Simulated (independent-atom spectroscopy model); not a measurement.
# X-ray reflectivity of MgO / LiF / Al₂O₃

Model calculation of the specular X-ray reflectivity by Parratt recursion with Névot-Croce roughness and Henke factors; no beam divergence or background; θ is the grazing angle of incidence, not 2θ. Photon energy 8047.8 eV; layers from the top.

```tsv
layer	density (g/cm³)	thickness (nm)	roughness of its top (nm)
MgO	3.48	17.1	0.39
LiF	2.3	5.73	0.28
Al₂O₃	3.95	substrate	0.96
```

(θ (°), log₁₀ R): (0.090, 0.00), (0.130, -0.01), (0.170, -0.01), (0.210, -0.01), (0.250, -0.03), (0.290, -0.22), (0.330, -0.63), (0.370, -1.96), (0.410, -1.70), (0.450, -1.39), (0.490, -1.62), (0.530, -2.33), (0.570, -3.36), (0.610, -2.45), (0.650, -2.36), (0.690, -2.60), (0.730, -2.97), (0.770, -3.13), (0.810, -3.20), (0.850, -3.41), (0.890, -3.45), (0.930, -3.23), (0.970, -3.17), (1.010, -3.37), (1.050, -3.95), (1.090, -4.41), (1.130, -3.74), (1.170, -3.52), (1.210, -3.59), (1.250, -3.92), (1.290, -4.58), (1.330, -4.59), (1.370, -4.17), (1.410, -4.04), (1.450, -4.10), (1.490, -4.30), (1.530, -4.64), (1.570, -4.99), (1.610, -4.83), (1.650, -4.55)

The reflectivity stays below one half from 0.33° on. Away from its ends the grid shows 6 minima deeper than 0.02 in log₁₀ R, and log₁₀ R is -4.5 at 1.65°.
